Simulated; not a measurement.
A generated cell, not matched to a known phase here, of RbNaF$_{2}$: R-3m, hexagonal axes (No. 166), hR4; a = b = 3.5933 Å, c = 21.7727 Å, α = β = 90.00°, γ = 120.00°; Na 3a (0.000, 0.000, 0.000); Rb 3b (0.000, 0.000, 0.500); F 6c (0.000, 0.000, 0.389). These are r2SCAN (plane waves to 500 eV, PAW, scalar-relativistic) values and carry that method's errors. Element references, the lowest calculated here: Rb (I4/mmm, not the ambient form), Na (P6₃/mmc, not the ambient form), F (R-3m, a generated molecular cell); gases are represented by their molecular solids.

Question: Give the formation energy of this R-3m form of RbNaF2 from the elements at the level r2SCAN.

Answer: -2.45 eV/atom.

A lower structure of this composition may exist, and whether it forms at all is not checked here.

Static energies, no anion corrections, no zero-point energy. Values are rounded to 0.01 eV/atom. Not shown to be the ambient phase of their composition (a lower form may be missing, and a cell relaxed within its start's symmetry can be a saddle point): RbNaF2 (R-3m). The compounds carry no spin polarisation.
